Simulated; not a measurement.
# Sr₂ZnIO₆: single run

The command:

```bash
dft run input.yaml --threads 1 --pin off --max-ram 2560MiB --backend cpu --events-out ev --progress --plain --runs-dir out
```

input.yaml:

```yaml
crystal:
  lattice:
    - [0.0, 6.024432, 0.0]
    - [6.024432, 0.0, 0.0]
    - [3.012216, 3.012216, -4.322613]
  atoms:
    - { symbol: I, position: [0.5, 0.5, 0.0] }
    - { symbol: O, position: [0.257, 0.257, 0.486] }
    - { symbol: O, position: [0.743, 0.743, 0.514] }
    - { symbol: O, position: [0.2238, 0.2934, 0.0] }
    - { symbol: O, position: [0.2934, 0.7762, 0.0] }
    - { symbol: O, position: [0.7762, 0.7066, 0.0] }
    - { symbol: O, position: [0.7066, 0.2238, 0.0] }
    - { symbol: Sr, position: [0.75, 0.25, 0.5] }
    - { symbol: Sr, position: [0.25, 0.75, 0.5] }
    - { symbol: Zn, position: [0.0, 0.0, 0.0] }
  symmetry: { tolerance: 0.0003 }
kpoints:
  mp_grid: { grid: [4, 4, 4], shift: [0, 0, 0] }
magnetization:
  spin_polarized: false
scf:
  occupations: { method: fermi_dirac }
  mixing: { algorithm: msr1, beta: 0.2 }
hamiltonian:
  pseudopotentials: { kind: paw }
  xc: r2scan
basis:
  ecutwfc: 500
output:
  forces: true
  stress: true
  eigenvalues: true
```

Origin of the cell: a known structure type with other elements, at an estimated volume, so it need not be a known compound.

The smearing width isn't typed, so it takes its default of 0.1 eV.

Output (shortened):

```
Pseudopotentials: kind: paw
Pseudopotential: I, paw, valence charge 17, recommended cutoff 500 eV (meta_gga), I.paw
Pseudopotential: O, paw, valence charge 6, recommended cutoff 500 eV (meta_gga), O.paw
Pseudopotential: Sr, paw, valence charge 10, recommended cutoff 500 eV (meta_gga), Sr.paw
Pseudopotential: Zn, paw, valence charge 12, recommended cutoff 500 eV (meta_gga), Zn.paw
Functional definition: r2SCAN
  exchange = r2scan_x(k0 = k0, k1 = k1, a1 = a1)
  correlation = r2scan_c
Crystal: 10 atoms, lattice volume = 156.884 Å³
Basis set: ecut = 500 eV, 3919 PW (Γ), exchange–correlation on 180×180×180 points (64 copies of the dense FFT grid, shifted against one another)
Bands: 53, of which v1, the nominal top of the filled ones, is band 43 counted from 1 (42 counted from 0)
[… 15 lines left out …]
Initial density: superposition of atomic densities (neutral atoms: chi_scale 0, normalization atom), corrected by the library's trained network
Functional: x = r2scan, c = r2scan; τ floored in thin density (d = 2e-4 eV/Å³)
SCF iter   1: F=—  HF=-21376.125657 eV  Δρ=1.01e-2  dr2=1.40e-1  dr2_τ=2.52e-1  defer=12
SCF iter   2: F=—  HF=-21376.283025 eV  Δρ=7.19e-3  dr2=7.05e-2  dr2_τ=1.75e-3  defer=53
SCF iter   3: F=—  HF=-21376.269271 eV  Δρ=2.84e-3  dr2=5.66e-3  dr2_τ=6.68e-4  defer=25
SCF iter   4: F=—  HF=-21376.268590 eV  Δρ=8.61e-4  dr2=1.17e-3  dr2_τ=1.47e-4  defer=25
SCF iter   5: F=—  HF=-21376.268350 eV  Δρ=2.55e-4  dr2=1.10e-4  dr2_τ=7.60e-6  defer=25
SCF iter   6: F=—  HF=-21376.268374 eV  Δρ=1.20e-4  dr2=1.59e-5  dr2_τ=9.31e-7  defer=25
SCF iter   7: F=—  HF=-21376.268312 eV  Δρ=3.27e-5  dr2=1.27e-6  dr2_τ=1.40e-7  defer=25
SCF iter   8: F=—  HF=-21376.268313 eV  Δρ=2.64e-5  dr2=9.44e-7  dr2_τ=1.06e-7  defer=25
SCF iter   9: F=-21376.268313 eV  HF=-21376.268313 eV  Δρ=7.08e-6  dr2=5.78e-8  dr2_τ=3.95e-9
SCF 1 converged in 9 iterations: F = -21376.268313 eV  dr2 = 5.78e-8
SCF converged after 9 iterations
Free energy (F): -21376.268313 eV
Harris-Foulkes:  -21376.268313 eV  (|F-HF|=6.25e-9)
Internal energy: -21376.215645 eV  (E = F + TS)
E sigma→0 (E₀):  -21376.241979 eV
Entropy (-TS):   -0.052668 eV (-5.267 meV/atom)
Fermi energy:    7.856020 eV
--- Per-component energies (eV) ---
  E_band       = -614.159884
  E_kinetic    = 1846.116471
  E_local      = -7099.862466  (includes V_loc(G=0)·N_el)
  E_nonlocal   = 1216.006650
  E_hartree    = 2835.160338
  E_xc         = -1006.722560
  E_vxc        = -1177.749083  (∫ρ·V_xc dr)
  E_paw        = -13078.579731  (= ΣΔE_a)
  E_vpaw       = -1141.420030  (= ΣTr[D̂ρ^β])
  E_aug_tail   = 0.006095  (compensation charges beyond the density's cutoff)
  E_vtau       = 72.422295  (kinetic-family band-sum trace: ∫τ·v_τ [+ j·A + Jᵃ·Aᵃ] dr)
  E_ewald      = -6087.747157
  E_core_change = -0.593284  (= ΣΔE_core)
  E_smearing   = -0.052668  (= −TS)
  Σ components = -21376.268313   (vs F -21376.268313, Δ=0.00e0)
--- Forces (eV/Å), atoms counted from 1 ---
  atom   1  I      0.000000    -0.000000     0.000000
  atom   2  O      0.000000    -0.000000     0.697602
  atom   3  O      0.000000     0.000000    -0.697602
  atom   4  O      0.404928     0.348501     0.000000
  atom   5  O     -0.348501     0.404928     0.000000
  atom   6  O     -0.404928    -0.348501     0.000000
  atom   7  O      0.348501    -0.404928     0.000000
  atom   8  Sr     0.000000     0.000000    -0.000000
  atom   9  Sr     0.000000     0.000000     0.000000
  atom  10  Zn     0.000000     0.000000     0.000000
  max |Σ_I F_I| component: 1.67e-16 eV/Å
--- Stress (GPa, compression-positive) ---
      -16.642738       0.000002       0.000000
       -0.000002     -16.642738       0.000000
        0.000000       0.000000     -17.883525
  P = ⅓ Tr σ = -17.0563 GPa (-170.563 kbar)
```

Caveats: no moments, though an odd count or open d shells may carry them; no spin-orbit coupling, though heavy elements are present; the k mesh is coarse if the cell is a metal.

Time: 16 s of wall time on 1 CPU thread(s) of a shared host, from the program's own first density.
